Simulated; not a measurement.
OsC (CsCl type, Pm-3m) at seven volumes, DFT-PBEsol with PAW potentials, scaled uniformly. One row is withheld.

```csv
V (Å³/atom),P (GPa)
8.626,49.28
8.910,30.08
9.195,13.82
9.479,-0.02
9.763,?
10.048,-21.48
10.332,-29.81
```

**Question.** Fit the shown pressures and predict the withheld one.

**Answer.** P = (3/2)B₀(x^(7/2) − x^(5/2))[1 + (3/4)(B′ − 4)(x − 1)] with x = (V₀/V)^(2/3). Least squares on the six rows gives V₀ = 9.480 Å³/atom, B₀ = 421 GPa, B′ = 4.55. At V = 9.763, x = 0.9806 and P = -11.58 GPa. The run itself gave -11.68 GPa.

The cell is a constructed one: a structure type filled with these elements; neither database checked (COD, Materials Project) lists it. Whether it is the stable phase at ambient conditions was not checked. Symmetry was held in the PBEsol relaxation. At this level the phase is dynamically unstable (imaginary phonons). The run is not spin-polarised. Scalar-relativistic: spin–orbit coupling is off unless named, which matters more the heavier the elements.

Potentials: the earlier of the program's two PAW sets. The files were generated under PBE; for other functionals the program regenerates the frozen cores, and for LDA and PBEsol the local potential too.
